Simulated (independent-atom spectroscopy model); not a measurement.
Calculated thin-foil intensities (RBEB ionisation, xraylib yields and rates) for an ideal detector. Only a fixed set of main lines is modelled (Kα, Kβ; from Sc Lℓ, Lη, Lα, Lβ1-4,6,15, Lγ1-3; from Gd Mα and Mβ, which are rough), and Siegbahn partners within 80 eV are merged at their weighted mean. Lines under 0.5 % are left out. Conditions: 100 keV beam, spectrum up to 10 keV.

**Question.** Which composition gives this spectrum?

```
energy (keV)  relative intensity
       0.525                89.7
       1.405               100.0
       1.449                34.2
       3.795                 2.8
       4.142                0.91
       4.285                73.1
       4.620                32.4
       4.690                12.8
       4.781                0.62
       4.935                11.1
       5.281                 5.0
       5.549                 2.9
       6.151                 3.1
       6.944                72.5
       7.058                0.84
       7.745                 5.9
       7.811                31.3
       7.909                0.74
       7.939                 8.1
       8.189                12.3
       9.088                 5.5
       9.412                 3.4
```

In this model the signal per atom, relative to the largest, is 0.448 for the peak at 0.525, 1.00 for the peak at 1.405, 0.731 for the peak at 4.285.

A. CsErO₂
B. Cs₂Er₃O₄
C. Cs₃ErO₃
D. Cs₂Er₃O

**Answer.** A. Assignments: 0.525 O Kα1,2, 1.405 Er Mα1,2, 1.449 Er Mβ, 3.795 Cs Lℓ, 4.142 Cs Lη, 4.285 Cs Lα1,2, 4.620 Cs Lβ1, 4.690 Cs Lβ3,4, 4.781 Cs Lβ6, 4.935 Cs Lβ2,15, 5.281 Cs Lγ1, 5.549 Cs Lγ2,3, 6.151 Er Lℓ, 6.944 Er Lα1,2, 7.058 Er Lη, 7.745 Er Lβ4, 7.811 Er Lβ1, 7.909 Er Lβ6, 7.939 Er Lβ3, 8.189 Er Lβ2,15, 9.088 Er Lγ1, 9.412 Er Lγ2,3. Intensity over signal per atom gives O 89.7/0.448 ≈ 200, Er 100.0/1.00 ≈ 100, Cs 73.1/0.731 ≈ 100, in the ratio 2 : 1 : 1.
